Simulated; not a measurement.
What DFT gives for LiNi2C2

```
CELL_PARAMETERS angstrom
0.00000 3.38935 0.00000
3.38935 0.00000 0.00000
1.69468 1.69468 -4.14304
ATOMIC_POSITIONS crystal
Li 0.00000 0.00000 0.00000
C 0.38280 0.38280 0.23440
C 0.61720 0.61720 0.76560
Ni 0.75000 0.25000 0.50000
Ni 0.25000 0.75000 0.50000
```

The numbers come from plane-wave PAW DFT: PBE, no spin polarisation, 420 eV, 8×8×8 Γ-centred k points, methfessel-paxton occupations (width 0.0251 eV). Nothing was relaxed.

Problem. Is there a gap?

Solution. It is a metal, with about 2.4 states/eV a cell as the mean within 0.25 eV of the Fermi level, mostly Ni d (54 %) and C p (36 %).

Problem. What is the formation energy?

Solution. 0.40 eV an atom against the elements' usual phases (free molecules for gases, crystals otherwise, with no correction for O₂ or N₂), so at this geometry it isn't bound against them. Relaxing would lower it.

Problem. Which atom feels the largest force, and which way?

Solution. The largest is on C2 (and as large on other atoms): 1.60 eV/Å, components (0.00, 0.00, 1.60). It makes 0° with the line to a nearest neighbour, C3 at 1.94 Å, pointing towards it.

Problem. Describe some of the short contacts.

Solution. C–C at 1.94 Å: least valence density 0.69 e/Å³ and ELF 0.77 there. C–Ni at 2.02 Å: least valence density 0.66 e/Å³ and ELF 0.32 there. Li–C at 2.59 Å: least valence density 0.08 e/Å³ and ELF 0.03 there. Both are smooth PAW fields, read partly inside the augmentation spheres.

Origin: a known structure type with other elements, at an estimated volume, so it need not be a known compound. Caveats: no spin polarisation, so a magnetic state may lie lower; atoms or cell far from equilibrium.

The run behind this (5 atoms in its input) took 36 s (wall time) on one thread (processor not recorded). The program was a development build.
